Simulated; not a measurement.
**A run on TeAs that went wrong**

Someone meant to compute TeAs with PBEsol, plane waves and PAW and wrote this input.

```yaml
crystal:
  lattice:
    - [0.0, 5.6080800942, 5.6080800942]
    - [5.6080800942, 0.0, 5.6080800942]
    - [5.6080800942, 5.6080800942, 0.0]
  atoms:
    - { symbol: Te, position: [0.5, 0.5, 0.5] }
    - { symbol: As, position: [0.0, 0.0, 0.0] }
basis:
  ecutwfc: 420
kpoints:
  mp_grid: { grid: [4, 4, 4] }
hamiltonian:
  xc: pbesol
scf:
  occupations: { method: gaussian, width: 0.1 }
  max_iter: 73
output:
  forces: true
  stress: true
  eigenvalues: true
```

Command:

```bash
dft run input.yaml --threads 1 --pin off --max-ram 2560MiB --backend cpu --events-out ev --progress --plain --runs-dir out
```

Output, shortened (HF is the Harris–Foulkes energy, dr2 the density residual in eV):

```text
Basis set: ecut = 420 eV, 6855 PW (Γ), exchange–correlation on 108×108×108 points (8 copies of the dense FFT grid, shifted against one another)
Bands: 20, of which v1, the nominal top of the filled ones, is band 16 counted from 1 (15 counted from 0)
Symmetry: 48 space group operations
Space group: Fm-3m (ITA 225), of the structure as read, at distance tolerance 7.1e-5 Å
k-points: 8 of 64
PAW frozen core: Te, regenerated for the run's functional, and the local potential with it (the file was generated under x = pbe(κ = 0.804, μ = 0.2195), c = pbe(β = 0.0667))
PAW frozen core: As, regenerated for the run's functional, and the local potential with it (the file was generated under x = pbe(κ = 0.804, μ = 0.2195), c = pbe(β = 0.0667))
Initial density: superposition of atomic densities, corrected by the library's trained network
SCF iter   1: HF=-11707.681890 eV  Δρ=2.79e-2  dr2=1.79e1
SCF iter   2: HF=-11712.308766 eV  Δρ=5.06e-2  dr2=5.90e1  recentre
SCF iter   3: HF=-11706.991062 eV  Δρ=3.49e-2  dr2=2.81e1
SCF iter   4: HF=-11706.887521 eV  Δρ=2.19e-2  dr2=1.10e1
   ...
SCF iter  21: HF=-11706.626968 eV  Δρ=1.31e-5  dr2=4.09e-6
SCF iter  22: HF=-11706.626968 eV  Δρ=3.05e-6  dr2=1.87e-7
SCF iter  23: F=-11706.626968 eV  HF=-11706.626968 eV  Δρ=1.11e-6  dr2=3.24e-8
SCF 1 converged in 23 iterations: F = -11706.626968 eV  dr2 = 3.24e-8
SCF converged after 23 iterations
Free energy (F): -11706.626968 eV
E sigma→0 (E₀):  -11706.559963 eV
Entropy (-TS):   -0.134012 eV (-67.006 meV/atom)
Fermi energy:    -3.474232 eV
--- Forces (eV/Å), atoms counted from 1 ---
  atom   1  Te     0.00000000    -0.00000000     0.00000000
  atom   2  As    -0.00000000     0.00000000     0.00000000
--- Stress (GPa, compression-positive) ---
       -0.565910      -0.000000       0.000000
        0.000000      -0.565910      -0.000000
        0.000000      -0.000000      -0.565910
  P = ⅓ Tr σ = -0.5659 GPa (-5.659 kbar)
```

**Question.** The run converged, but its numbers aren't those of the intended crystal and state. Why?

**Answer.** The fault is lattice vectors in bohr read as angstrom. Every length is 1.89 times too long, so the atoms are nearly free. The cure is the vectors in angstrom.

The change to the input (which also takes the mesh and iteration limit of the reference run):

```diff
 crystal:
   lattice:
-    - [0.0, 5.6080800942, 5.6080800942]
-    - [5.6080800942, 0.0, 5.6080800942]
-    - [5.6080800942, 5.6080800942, 0.0]
+    - [0.0, 2.967667, 2.967667]
+    - [2.967667, 0.0, 2.967667]
+    - [2.967667, 2.967667, 0.0]
 kpoints:
-  mp_grid: { grid: [4, 4, 4] }
+  mp_grid: { grid: [12, 12, 12] }
 scf:
-  max_iter: 73
```

With the mended input the run converges and gives a pressure of -2.91 GPa, no gap. The faulty run's energy lay 3.91 eV per atom higher.

Timing: of two timed runs behind this (PBEsol single point; inputs of 2 atoms), the shorter took 6.3 s of wall time and the longer 9.8 s, on one thread of Intel Xeon at 2.5 GHz (Skylake/Cascade Lake) or virtual AMD Turin (Zen 5). The hosts were shared with other jobs. The program was a development build.
